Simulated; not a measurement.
**Property card for SmSbO₄**

Method: DFT PBE, scalar-relativistic, plane waves, PAW, and for the lanthanide a 4f-in-core norm-conserving potential.

Cutoff 690 eV; k points 10×10×10 on the computed 6-atom cell (Γ-centred); Gaussian smearing, width 0.10 eV; no spin polarisation.

The structure is relaxed at this level of theory with its symmetry kept, and needn't be the ground state of this composition.

Space group I4/mmm (No. 139). a = 5.765 Å, b = 5.765 Å, c = 6.733 Å, α = 90.00°, β = 90.00°, γ = 90.00°
| atom | site | symmetry | x | y | z |
| --- | --- | --- | --- | --- | --- |
| Sm | 2a | 4/mmm | 0.0000 | 0.0000 | 0.0000 |
| Sb | 2b | 4/mmm | 0.0000 | 0.0000 | 0.5000 |
| O | 8j | m2m. | 0.3320 | 0.0000 | 0.5000 |

Q: Kohn–Sham band gap?

A: none (metal).

Q: Density of states at the Fermi level?

A: 3.2 states/eV per cell.

Spin-orbit coupling is left out, which matters for the bands of heavy elements.

Another cell of SmSbO4 relaxed alike, in P4/mmm, lies 0.78 eV/atom lower, so this cell isn't the stable form at this level.

The cell was found from a structure generator's guess, not taken from experiment.

The lanthanide is trivalent by construction, without f bands, f moments or other valences.

Wall times with 6 atoms in the input, where recorded: PBE single point, 98 s; PBE cell relaxation (2 runs), 2.1 to 3.4 min each. They ran on one thread of Arm Neoverse V2. The times give a sense of scale, and aren't a controlled comparison. The hosts were shared, and the program was a development build.
